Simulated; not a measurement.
LaC2:
```xyz
3
Lattice="-1.9756 1.9756 3.2878 1.9756 -1.9756 3.2878 1.9756 1.9756 -3.2878" Properties=species:S:1:pos:R:3 pbc="T T T"
La     0.0000     0.0000     0.0000
C      0.0000     0.0000     2.6404
C      0.0000     0.0000     3.9351
```

Relaxed with PBE. Special points in fractions of this cell's reciprocal vectors: Γ (0.000, 0.000, 0.000); X (0.000, 0.000, 0.500); P (0.250, 0.250, 0.250); N (0.000, 0.500, 0.000); M (0.500, 0.500, -0.500); S (0.340, 0.660, -0.340); S0 (-0.340, 0.340, 0.340); R (-0.181, 0.181, 0.500); G (0.500, 0.500, -0.181).

Task: List the band energies nearest the Fermi level at these points for DFT-PBE with PAW potentials.

Result: In eV from the Fermi level; about four levels below and three above (degenerate sets whole), none deeper than 8.9 eV; points with the same levels are listed once.

```json
[
 {"k": "Γ", "below": "-3.22 -3.22 -0.11 -0.11", "above": "0.59 1.81 2.40"},
 {"k": "X", "below": "-3.60 -3.51 -3.12 -2.20", "above": "2.06 2.11 2.15"},
 {"k": "P", "below": "-3.58 -3.58 -2.26 -0.20 -0.20", "above": "2.13 2.13 2.39"},
 {"k": "N", "below": "-6.65 -4.92 -4.55 -2.31", "above": "1.01 1.45 1.94"},
 {"k": "M", "below": "-3.41 -3.41 -2.74 -0.66", "above": "2.19 2.21 2.25 2.25"},
 {"k": "S", "below": "-5.61 -4.64 -4.22 -3.08", "above": "1.17 1.52 1.75"},
 {"k": "R", "below": "-4.31 -3.67 -3.20 -0.66", "above": "1.82 2.12 2.20"}
]
```

Space group I4/mmm (MoSi2 or CaC2 type). The first step of the workflow began from a Materials Project structure, measured or hypothetical; the Crystallography Open Database files this formula in space group No. 139, but the cells were not matched. Its standing as an ambient phase is unchecked. The cell was relaxed with PBE under the symmetry of its start; its stability against distortions is not shown here. Spin–orbit coupling is left out wherever it is not named.

Potentials: the later of the program's two PAW sets.
